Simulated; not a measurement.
Crystals of one structure type (rock salt) and one family of elements, relaxed and computed with PBEsol (plane waves, PAW); HSE06 gaps on those cells.

```
crystal  gap (eV)  HSE06 gap (eV)
-------  --------  --------------
NaI          3.59            4.77
KBr          4.34            5.67
CsCl         4.89            6.28
CsF          5.39               ?
KF           6.15            8.30
LiCl         6.35            7.96
LiF          9.05           11.54
```

Q: Fit a straight line to E_g(HSE06) against E_g and predict the withheld value.

A: Least squares on the 6 shown rows: E_g(HSE06) = 1.247 × E_g + (0.277), with a scatter of 0.18. For CsF this gives 7.00. The run itself gave 7.36, above the line by more than the typical scatter. That isn't peculiar to CsF: KF, which is in the fit, lies about as far above the line.

Not the usual ambient phase: CsCl, rock salt. All cells were relaxed under the symmetry of their starts (and spin orders); stability against distortions was not tested throughout. Scalar-relativistic: spin–orbit coupling is off unless named, which matters more the heavier the elements.

Potentials: the later of the program's two PAW sets.
